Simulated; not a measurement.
Computed with DFT PBE, scalar-relativistic, plane waves, PAW. Cutoff 420 eV, Γ-centred meshes of about 0.25 Å⁻¹ or finer for metals and 0.3 Å⁻¹ for insulators (2π included), Gaussian smearing. No spin polarisation.

A search for Sn₂GeTe₄ relaxed 25 candidates briefly (structure types from databases with the species swapped, cells proposed by chemical analogy and random cells on Wyckoff sites, of up to 14 atoms) and refined the best few.

Energies over the elements count from the elements' standard structures at the same level, with no fitted energy shifts. The references include grey tin.

Task: What is the best cell found for Sn₂GeTe₄?

Result: Space group R-3m (No. 166), trigonal, a = 4.265 Å, c = 41.876 Å. Sn is surrounded by 3 Te at 2.98 Å and 3 Te at 3.22 Å; Ge has 6 Te at 2.98 Å; Te on its first site is surrounded by 3 Sn at 2.98 Å; Te on its second site is surrounded by 3 Ge at 2.98 Å and 3 Sn at 3.22 Å. It came from a cell proposed by chemical analogy (R-3m). The next of the refined candidates, in R3m (No. 160), is level with it within the noise. Its energy over the elements is −0.16 eV/atom, and it has no gap on the mesh. Its phonons weren't computed.

```
CELL_PARAMETERS angstrom
2.13234 1.23111 13.95877
-2.13234 1.23111 13.95877
0.00000 -2.46222 13.95877
ATOMIC_POSITIONS crystal
Sn 0.42319 0.42319 0.42319
Sn 0.57681 0.57681 0.57681
Ge 0.00000 0.00000 0.00000
Te 0.12996 0.12996 0.12996
Te 0.87004 0.87004 0.87004
Te 0.70688 0.70688 0.70688
Te 0.29312 0.29312 0.29312
```

It is the lowest that this search found, not a proven ground state; larger cells weren't tried, and a mixture of other phases may lie lower. Weakly bound directions are ill-defined at this level, which has no dispersion term. These runs have no spin–orbit coupling, which can matter for Te. The reference form of Te is held partly by dispersion forces, which this level lacks. The runs of the search kept here took about 230 CPU minutes on Intel(R) Xeon(R) Processor @ 2.70GHz, a shared host. Some structure types and database cells were kept out of the candidates from the start, so a known form may be missing.
